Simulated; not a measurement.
Zr:
```cif
data_Zr3
_chemical_formula_sum 'Zr3'
_space_group_name_H-M_alt 'P 1'
_space_group_IT_number 1
_cell_length_a 5.03763
_cell_length_b 5.03763
_cell_length_c 3.15848
_cell_angle_alpha 90.000
_cell_angle_beta 90.000
_cell_angle_gamma 120.000
loop_
_space_group_symop_operation_xyz
  'x, y, z'
loop_
_atom_site_label
_atom_site_type_symbol
_atom_site_fract_x
_atom_site_fract_y
_atom_site_fract_z
_atom_site_occupancy
Zr1 Zr 0.00000 0.00000 0.00000 1
Zr2 Zr 0.33333 0.66667 0.50000 1
Zr3 Zr 0.66667 0.33333 0.50000 1
```

Relaxed with r²SCAN (plane waves, PAW). Indices refer to the conventional cell of P6/mmm, a = b = 5.0376 Å, c = 3.1585 Å, α = β = 90.00°, γ = 120.00°.

### Question
Simulate the powder diffraction pattern (Fe Kα, λ = 1.93735 Å; lines above 1 %) up to 2θ = 90°.

### Answer
Simulated powder pattern, Fe Kα, λ = 1.93735 Å (kinematic, ideal powder, no thermal factors, no anomalous dispersion; the 30 strongest lines at most, above 1 %, up to 2θ = 90°):

| 2θ (°) | d (Å) | I/Imax (%) | hkl |
|---|---|---|---|
| 35.72 | 3.158 | 7.0 | (0001) |
| 44.50 | 2.558 | 93 | (1 0 -1 1) |
| 45.23 | 2.519 | 100 | (1 1 -2 0) |
| 58.93 | 1.969 | 10 | (1 1 -2 1) |
| 65.32 | 1.795 | 31 | (2 0 -2 1) |
| 75.67 | 1.579 | 7.7 | (0002) |
| 83.01 | 1.462 | 33 | (2 1 -3 1) |
| 83.53 | 1.454 | 18 | (3 0 -3 0) |

This is a known high-pressure phase of the composition, computed here at zero pressure and temperature. The r²SCAN relaxation kept the symmetry of its start; its stability against distortions is not shown here. The run is not spin-polarised. Axis ratios of metals converge slowly with the k-mesh, so a and c are less sure than the volume.

Potentials: the later of the program's two PAW sets.
